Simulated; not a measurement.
Te2Rh (P-3m1), relaxed with r²SCAN (plane waves, PAW): a = b = 3.9358 Å, c = 5.5471 Å, α = β = 90.00°, γ = 120.00°.

- ΔH_f (eV/atom): -0.43

Problem. The same phase is relaxed and computed with PBE in the same code. What are the cell and these values now?

Solution. a = b = 3.9639 Å, c = 5.4985 Å, α = β = 90.00°, γ = 120.00°.

ΔH_f (eV/atom): -0.38

Standing as an ambient phase not checked: Te2Rh, P-3m1 (Te on 2d, Rh on 1a). Weakly bound layers, chains or molecules computed without a dispersion correction, so cells and soft constants are ill determined: Te2Rh, P-3m1 (Te on 2d, Rh on 1a) with r²SCAN; Te2Rh, P-3m1 (Te on 2d, Rh on 1a) with PBE. All cells were relaxed under the symmetry of their starts (and spin orders); stability against distortions was not tested throughout. Rows with no word on spin ran without spin polarisation. Spin–orbit coupling is left out wherever it is not named.

Potentials: the later of the program's two PAW sets.

The program is a plane-wave DFT code.

Formation energies count from the lowest solids of the elements computed at the same level, not from gases.
